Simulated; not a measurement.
**Property card for two-dimensional C$_{3}$H**

C3H:
```
CELL_PARAMETERS angstrom
      2.52874     0.00000     0.00000
     -1.26437     2.18995     0.00000
      0.00000     0.00000    40.00000
ATOMIC_POSITIONS crystal
  C  0.00000 0.00000 0.44256
  C  0.33333 0.66667 0.45475
  C  0.33333 0.66667 0.49358
  C  0.66667 0.33333 0.50642
  C  0.66667 0.33333 0.54525
  C  0.00000 0.00000 0.55744
  H  0.00000 0.00000 0.41484
  H  0.00000 0.00000 0.58516
```
Free-standing layer in the xy plane with vacuum along z and no interaction between images.

Method: PBE in a plane-wave PAW code. Lattice and atoms are relaxed at this level; other levels are named.

**Structure**

```
Quantity                                    Result
-------------------------------------  -----------
In-plane lattice                       a = 2.529 Å
Distance between the outermost nuclei       6.81 Å
```

**Electronic structure**

```
Property                                                               Result
-------------------------------------------  --------------------------------
Band gap                                                     2.88 eV (direct)
Valence-band maximum                                                     at Γ
Conduction-band minimum                                                  at Γ
Ionisation potential (Kohn–Sham)                                      3.84 eV
Electron affinity (Kohn–Sham)                                         0.96 eV
Electron effective mass, in the valley at Γ                            1.1 mₑ
Hole effective mass, in the valley at Γ      band 1: 0.83 mₑ; band 2: 0.28 mₑ
```

Space group P-3m1 (diamond (111) sheet of 3 bilayers). The layer was typed in or built on a layer type; whether it exists free-standing was not checked. The PBE relaxation kept the symmetry of its start; its stability against distortions is not shown here.

Potentials: the later of the program's two PAW sets.
